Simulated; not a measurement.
SrGa2H2: computed property card

SrGa$_{2}$H$_{2}$:
```
CELL_PARAMETERS angstrom
      4.37662     0.00000     0.00000
     -2.18831     3.79027     0.00000
      0.00000     0.00000     4.72242
ATOMIC_POSITIONS crystal
  Sr 0.00000 0.00000 0.00000
  Ga 0.33333 0.66667 0.46357
  Ga 0.66667 0.33333 0.53643
  H  0.33333 0.66667 0.10902
  H  0.66667 0.33333 0.89098
```

Space group P-3m1 (No. 164); conventional cell a = 4.3766 Å, b = 4.3766 Å, c = 4.7224 Å, α = 90.00°, β = 90.00°, γ = 120.00°.

Method: the unnamed program at the r²SCAN level (PAW). The cell and atoms are relaxed at this level. Other levels are named where they apply.

**Cell and energy**

| Item | Result |
|---|---|
| Volume per atom | 15.67 Å³ |
| Density | 4.86 g/cm³ |
| Formation energy from the elements (no fitted shifts) | -0.52 eV/atom |

**Electronic structure**

| Item | Value |
|---|---|
| Electronic character | no gap, with almost no states at the Fermi level (zero-gap or semimetallic) |
| Density of states at the Fermi level | 0.02 states/eV per atom (mean over ±0.08 eV) |

The first step of the workflow began from a Materials Project structure, measured or hypothetical; the Crystallography Open Database files this formula in space group No. 164, but the cells were not matched. Whether it is the stable phase at ambient conditions was not checked. The cell was relaxed with r²SCAN under the symmetry of its start; its stability against distortions is not shown here. The references are the lowest solids computed at this level, not always the standard phases (solids in place of the gases). Scalar-relativistic: spin–orbit coupling is off unless named, which matters more the heavier the elements.

Potentials: the later of the program's two PAW sets.
